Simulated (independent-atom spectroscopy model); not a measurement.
## Ni₃Pb₂S₂: neutron scattering length density

Material: Ni₃Pb₂S₂, density 8.867 g/cm³ (from a cell in the Crystallography Open Database). Computed from tabulated neutron scattering lengths and cross sections; absorption goes as the wavelength, and magnetic scattering is left out.

Input settings:

```yaml
task: "neutron"
elements: ["Ni", "Pb", "S"]
counts: [3, 2, 2]
density: 8.867   # g/cm^3
wavelength: 6.0   # A
hydrogen: "none present"
```

Wavelength 6 Å.

- Scattering length density: 4.52 × 10⁻⁶ Å⁻²
- Critical q: 0.0151 Å⁻¹
- Absorption coefficient: 0.405 cm⁻¹
- Incoherent coefficient: 0.127 cm⁻¹
- N × coherent cross section (no crystal structure): 0.523 cm⁻¹
- 1/e length, absorption and incoherent: 18.8 mm
- X-ray scattering length density at Cu Kα (rₑNΣf₁, Henke): 60.7 × 10⁻⁶ Å⁻²
